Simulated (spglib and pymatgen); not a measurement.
CdCO₃: one structure

```xyz
10
Lattice="2.4761 1.4296 5.4395 -2.4761 1.4296 5.4395 0.0000 -2.8592 5.4395" Properties=species:S:1:pos:R:3 pbc="T T T"
Cd     2.4761     1.4296     5.4395
Cd     0.0000     0.0000     8.1592
C      0.0000     0.0000     4.0796
C      0.0000     0.0000    12.2388
O     -1.8308     0.3118     9.5190
O      1.8308    -0.3118     6.7993
O      0.6454    -1.7414     9.5190
O     -0.6454     1.7414     6.7993
O      1.1854     1.4296     9.5190
O     -1.1854    -1.4296     6.7993
```

Q: Determine the space group and list the independent atoms.

A: Trigonal, point group -3m, Pearson symbol hR10; the primitive cell holds 10 atoms. Sites, in one of the equivalent choices of origin:

Space group R-3c, hexagonal axes (No. 167); a = 4.952 Å, b = 4.952 Å, c = 16.318 Å, α = 90.00°, β = 90.00°, γ = 120.00°

```tsv
atom	site	symmetry	x	y	z
Cd	6b	-3.	0.0000	0.0000	0.0000
C	6a	32	0.0000	0.0000	0.2500
O	18e	.2	0.2606	0.2606	0.7500
```

Structure: Materials Project mp-4385, relaxed with DFT. (spglib and pymatgen; tolerance 0.01 Å.)
